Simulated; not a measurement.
Data:

Ti2Cu:
```cif
data_Cu2Ti4
_chemical_formula_sum 'Ti4 Cu2'
_space_group_name_H-M_alt 'I4/mmm'
_space_group_IT_number 139
_space_group_name_Hall '-I 4 2'
_cell_length_a 2.92230
_cell_length_b 2.92230
_cell_length_c 10.68158
_cell_angle_alpha 90.000
_cell_angle_beta 90.000
_cell_angle_gamma 90.000
loop_
_atom_site_label
_atom_site_type_symbol
_atom_site_symmetry_multiplicity
_atom_site_Wyckoff_symbol
_atom_site_fract_x
_atom_site_fract_y
_atom_site_fract_z
_atom_site_occupancy
Ti1 Ti 4 e 0.00000 0.00000 0.33870 1
Cu1 Cu 2 a 0.00000 0.00000 0.00000 1
```
(The calculation used a cell of 3 atoms; values per cell refer to that cell.)

This is the r²SCAN-relaxed structure.

**Question.** All from the unnamed program at the r²SCAN level (PAW), unless another level is named. Give the density of states at the Fermi level.

**Answer.** 0.45 states/eV per atom (mean over ±0.08 eV).

**Question.** What about the formation energy from the elements (no fitted shifts)?

**Answer.** -0.12 eV/atom.

The first step of the workflow began from a Materials Project structure, measured or hypothetical; the Crystallography Open Database copy checked does not list it. With Ti and Cu taken as one species the cell has the higher symmetry I4/mmm, so it may be an ordered model of a mixed-site phase. Its standing as an ambient phase is unchecked. Symmetry was held in the r²SCAN relaxation; whether a distortion lowers the energy is not shown. The run is not spin-polarised. The references are the lowest solids computed at this level, not always the standard phases.

Potentials: the later of the program's two PAW sets.
